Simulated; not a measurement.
A run. Input:

Input:
```yaml
crystal:
  lattice:
    - [4.4475212485, 0.0, 0.0]
    - [0.0, 3.9427826696, 0.0]
    - [-1.9130230267, 0.0, 6.1332334673]
  atoms:
    - { symbol: La, position: [0.3301720309, 0.75, 0.6928595836] }
    - { symbol: La, position: [0.6698279691, 0.25, 0.3071404164] }
    - { symbol: H, position: [0.0217692992, 0.25, 0.9307551317] }
    - { symbol: H, position: [0.9782307008, 0.75, 0.0692448683] }
    - { symbol: O, position: [0.2403358663, 0.25, 0.4623566232] }
    - { symbol: O, position: [0.7596641337, 0.75, 0.5376433768] }
    - { symbol: O, position: [0.2419114304, 0.25, 0.9401041429] }
    - { symbol: O, position: [0.7580885696, 0.75, 0.0598958571] }
kpoints:
  mp_grid: { grid: [7, 7, 5] }
hamiltonian:
  xc: r2scan
  pseudopotentials: { kind: paw }
scf:
  occupations: { method: gaussian, width: 0.01 }
relax:
  f_tol: 0.01
  max_steps: 60
  cell: { stress_tol: 0.015 }
output: { eigenvalues: true }
```

Output (shortened):

```
Pseudopotential: La, paw, valence charge 11
Pseudopotential: H, paw, valence charge 1
Pseudopotential: O, paw, valence charge 6
Functional definition: r2SCAN
Crystal: 8 atoms, lattice volume = 107.550 Å³
Basis set: ecut = 500 eV, 2727 PW (Γ), exchange–correlation on 144×120×192 points (64 copies of the dense FFT grid, shifted against one another)
Bands: 32, of which v1, the nominal top of the filled ones, is band 24 counted from 1 (23 counted from 0)
Symmetry: 4 space group operations
Space group: P21/m (ITA 11), of the structure as read, at distance tolerance 4.8e-5 Å
k-points: 72 of 245
SCF iter   1: F=—  HF=-14847.328062 eV  |F-HF|=—  |Δ(HF+E_count)|=         —  Δρ=1.12e-2  dr2=1.76e-1  dr2_τ=3.48e-1  ethr=1.77e-3  ⟨swp⟩=8.0  Hψ=12233  notcnv=0
preconditioner: auto → Resta (q_TF=auto, 2.385 Å⁻¹)
SCF iter   2: F=—  HF=-14847.405628 eV  |F-HF|=—  |Δ(HF+E_count)|=   7.76e-2  Δρ=5.55e-3  dr2=1.72e-2  dr2_τ=5.73e-3  ethr=3.66e-4  ⟨swp⟩=4.0  Hψ=5424  notcnv=0  defer=240
SCF iter   3: F=—  HF=-14847.399794 eV  |F-HF|=—  |Δ(HF+E_count)|=   5.83e-3  Δρ=2.05e-3  dr2=4.12e-3  dr2_τ=3.55e-4  ethr=3.59e-5  ⟨swp⟩=4.2  Hψ=4724  notcnv=0  defer=240
SCF iter   4: F=—  HF=-14847.400513 eV  |F-HF|=—  |Δ(HF+E_count)|=   7.19e-4  Δρ=6.80e-4  dr2=3.49e-4  dr2_τ=4.78e-5  ethr=8.58e-6  ⟨swp⟩=5.0  Hψ=4906  notcnv=0  defer=240
SCF iter   5: F=—  HF=-14847.400539 eV  |F-HF|=—  |Δ(HF+E_count)|=   2.56e-5  Δρ=3.32e-4  dr2=9.58e-5  dr2_τ=1.37e-5  ethr=7.27e-7  ⟨swp⟩=2.7  Hψ=4467  notcnv=0  defer=240
SCF iter   6: F=—  HF=-14847.400530 eV  |F-HF|=—  |Δ(HF+E_count)|=   8.53e-6  Δρ=9.72e-5  dr2=1.04e-5  dr2_τ=6.11e-7  ethr=2.00e-7  ⟨swp⟩=2.0  Hψ=3882  notcnv=0  defer=240
SCF iter   7: F=—  HF=-14847.400531 eV  |F-HF|=—  |Δ(HF+E_count)|=   4.29e-8  Δρ=4.14e-5  dr2=2.08e-6  dr2_τ=1.24e-7  ethr=2.17e-8  ⟨swp⟩=2.0  Hψ=3707  notcnv=0  defer=240
SCF iter   8: F=—  HF=-14847.400530 eV  |F-HF|=—  |Δ(HF+E_count)|=   2.36e-7  Δρ=1.62e-5  dr2=3.07e-7  dr2_τ=7.60e-9  ethr=4.33e-9  ⟨swp⟩=2.0  Hψ=2917  notcnv=0  defer=240
SCF iter   9: F=-14847.400530 eV  HF=-14847.400530 eV  |F-HF|=3.13e-8  |Δ(HF+E_count)|=   4.94e-8  Δρ=5.79e-6  dr2=3.87e-8  dr2_τ=1.64e-9  ethr=2.08e-10  ⟨swp⟩=15.2  Hψ=13552  notcnv=0
SCF 1 converged in 9 iterations: F = -14847.400530 eV  dr2 = 3.87e-8
relax step   1: F+E_penalty+E_count = -14847.40053023 eV  Δ(F+E_penalty+E_count) = +0.000e0 eV  max|allowed force component| = 4.312e-3 eV/Å  Δτ_max = 0.0000 Å  P = +0.005 GPa  Ω = 107.550 Å³  (9 SCF iters, dr2 threshold 1.00e-7 eV, accepted)
Crystal: 8 atoms, lattice volume = 107.550 Å³
iter 1 solved again at ethr=1.01e-7 eV; its pass at ethr=3.10e-3 eV (dr2=4.85e-5 eV) is discarded
SCF iter   1: F=—  HF=-14847.400530 eV  |F-HF|=—  |Δ(HF+E_count)|=         —  Δρ=5.51e-6  dr2=3.73e-8  dr2_τ=1.43e-9  ethr=1.01e-7  ⟨swp⟩=4.5  Hψ=20518  notcnv=0
preconditioner: auto → Resta (q_TF=auto, 2.385 Å⁻¹)
SCF iter   2: F=—  HF=-14847.400530 eV  |F-HF|=—  |Δ(HF+E_count)|=   1.08e-7  Δρ=2.01e-6  dr2=1.90e-9  dr2_τ=1.49e-9  ethr=7.78e-11  ⟨swp⟩=3.0  Hψ=5545  notcnv=0
SCF iter   3: F=—  HF=-14847.400530 eV  |F-HF|=—  |Δ(HF+E_count)|=  2.51e-10  Δρ=8.68e-7  dr2=4.73e-10  dr2_τ=4.03e-11  ethr=3.95e-12  ⟨swp⟩=2.0  Hψ=3785  notcnv=0
SCF iter   4: F=—  HF=-14847.400530 eV  |F-HF|=—  |Δ(HF+E_count)|=  2.15e-10  Δρ=4.59e-7  dr2=1.58e-10  dr2_τ=2.67e-11  ethr=1.00e-12  ⟨swp⟩=2.9  Hψ=4176  notcnv=0
SCF iter   5: F=—  HF=-14847.400530 eV  |F-HF|=—  |Δ(HF+E_count)|=  7.28e-12  Δρ=1.17e-7  dr2=7.28e-12  dr2_τ=8.69e-13  ethr=1.00e-12  ⟨swp⟩=2.1  Hψ=3227  notcnv=0
SCF iter   6: F=-14847.400530 eV  HF=-14847.400530 eV  |F-HF|=1.64e-11  |Δ(HF+E_count)|=  1.82e-12  Δρ=3.71e-8  dr2=1.28e-12  dr2_τ=5.85e-14  ethr=1.00e-12  ⟨swp⟩=6.5  Hψ=10600  notcnv=0
SCF 2 converged in 6 iterations: F = -14847.400530 eV  dr2 = 1.28e-12
relax step   2: F+E_penalty+E_count = -14847.40053025 eV  Δ(F+E_penalty+E_count) = -2.348e-8 eV  max|allowed force component| = 4.202e-3 eV/Å  Δτ_max = 0.0000 Å  P = +0.005 GPa  Ω = 107.550 Å³  stress off target by 1.47e-2 GPa  SCF on the basis re-selected at …
basis re-selected at this cell: Δ(F+E_penalty+E_count) = -2.348e-8 eV, ΔP =  0.000 GPa vs the last step
the relaxation is at rest under the 4 symmetry operations that the run kept from its start: a minimum is not shown …
SCF converged after 6 iterations
Free energy (F): -14847.400530 eV
Harris-Foulkes:  -14847.400530 eV  (|F-HF|=1.64e-11)
Internal energy: -14847.400530 eV  (E = F + TS)
E sigma→0 (E₀):  -14847.400530 eV
Fermi energy:    9.102051 eV
--- Per-component energies (eV) ---
  E_band       = -143.827431
  E_kinetic    = 1119.797902
  E_local      = -2238.018251  (includes V_loc(G=0)·N_el)
  E_nonlocal   = 382.615311
  E_hartree    = 798.531856
  E_xc         = -579.114591
  E_vxc        = -774.763581  (∫ρ·V_xc dr)
  E_paw        = -11517.596747  (= ΣΔE_a)
  E_vpaw       = -276.674441  (= ΣTr[D̂ρ^β])
  E_aug_tail   = 0.003194  (compensation charges beyond the density's cutoff)
  E_vtau       = 46.148698  (kinetic-family band-sum trace: ∫τ·v_τ [+ j·A + Jᵃ·Aᵃ] dr)
  E_ewald      = -2813.628465
  E_core_change = 0.009261  (= ΣΔE_core)
  E_smearing   =  0.000000  (= −TS)
  E_closure    = 0.000000  (closes the sum)
  Σ components = -14847.400530   (vs F -14847.400530, Δ=0.00e0)
  [band-id]    e_kinetic+e_local+e_nonlocal+2·e_hartree+e_vxc+e_vpaw+e_augmentation_tail+e_vtau = -143.827456   (vs E_band -143.827431, Δ=-2.48e-5)
--- Forces (eV/Å), atoms counted from 1 ---
  atom   1  La    -0.00069329     0.00000000    -0.00243991
  atom   2  La     0.00069329     0.00000000     0.00243991
  atom   3  H     -0.00420238     0.00000000    -0.00072805
  atom   4  H      0.00420238     0.00000000     0.00072805
  atom   5  O      0.00039777     0.00000000     0.00146783
  atom   6  O     -0.00039777     0.00000000    -0.00146783
  atom   7  O      0.00361378     0.00000000    -0.00003421
  atom   8  O     -0.00361378     0.00000000     0.00003421
  max |Σ_I F_I| component: 4.34e-19 eV/Å
--- Stress (GPa, compression-positive) ---
        0.005233       0.000000       0.006738
        0.000000       0.000473       0.000000
        0.006754       0.000000       0.009936
  P = ⅓ Tr σ = 0.0052 GPa (0.052 kbar)
--- Band table (eV; the first three rows and the last of 72) ---
  k-point 0: bands = ["-23.6264", "-23.3948", "-12.4627", "-11.8229", "-10.3237", "-9.5504", "-7.2092", "-6.9287", "-6.5502", "-6.5289", "-6.4853", "-5.5244", "1.1073", "2.1971", "4.2397", "4.2429", "4.4512", "5.4114", "5.5870", "5.8619", "6.0169", "6.0491", …
  k-point 1: bands = ["-23.6168", "-23.4051", "-12.4484", "-11.8240", "-10.3532", "-9.5482", "-7.1697", "-6.9110", "-6.5877", "-6.5058", "-6.4812", "-5.5605", "1.1242", "2.1801", "4.2287", "4.3032", "4.6524", "5.3409", "5.4038", "5.6849", "5.9761", "6.0576", …
  k-point 2: bands = ["-23.5990", "-23.4241", "-12.4248", "-11.8256", "-10.4008", "-9.5452", "-7.0901", "-6.8778", "-6.6682", "-6.5434", "-6.3913", "-5.6278", "1.1522", "2.1528", "4.3576", "4.4344", "4.7985", "5.1697", "5.3255", "5.3809", "5.8182", "6.0657", …
  k-point 71: bands = ["-23.4335", "-23.4164", "-12.2070", "-12.1488", "-10.8305", "-10.7681", "-7.0113", "-6.9276", "-6.7811", "-6.7357", "-5.1907", "-5.1109", "1.3984", "1.4309", "4.7371", "4.8965", "4.9837", "5.1356", "5.7210", "5.7623", "6.0384", …
--- Relaxed structure (1 steps of the walk, 1 accepted, 1 SCFs on fresh bases) ---
  F+E_penalty+E_count = -14847.40053025 eV   max|allowed force component| = 4.202e-3 eV/Å   (the final SCF, on the basis selected at the relaxed cell)
  cell:  # Å, volume = 107.5500 Å³
    - [4.4475212485, 0.0, 0.0]
    - [0.0, 3.9427826696, 0.0]
    - [-1.9130230267, 0.0, 6.1332334673]
  atoms:
    - { symbol: La, position: [0.3301720309000001, 0.75, 0.6928595836] }
    - { symbol: La, position: [0.6698279690999999, 0.25, 0.3071404164] }
    - { symbol: H, position: [0.021769299199999925, 0.25, 0.9307551316999999] }
    - { symbol: H, position: [0.9782307007999999, 0.75, 0.0692448683] }
    - { symbol: O, position: [0.2403358663, 0.25, 0.4623566232] }
    - { symbol: O, position: [0.7596641337000001, 0.75, 0.5376433768] }
    - { symbol: O, position: [0.24191143039999993, 0.25, 0.9401041429] }
    - { symbol: O, position: [0.7580885696000002, 0.75, 0.0598958571] }
```

Cost: about 60 core-seconds (a rough figure) on shared cores.

Space group P2_1/m. The workflow started from a Materials Project entry (that database holds measured and hypothetical structures alike); the Crystallography Open Database copy checked does not list it. Its standing as an ambient phase is unchecked. The cell was relaxed with r²SCAN under the symmetry of its start; whether a distortion lowers the energy is not shown. Scalar-relativistic: spin–orbit coupling is off unless named, which matters more the heavier the elements.

Potentials: the later of the program's two PAW sets.

The program is a plane-wave DFT code.
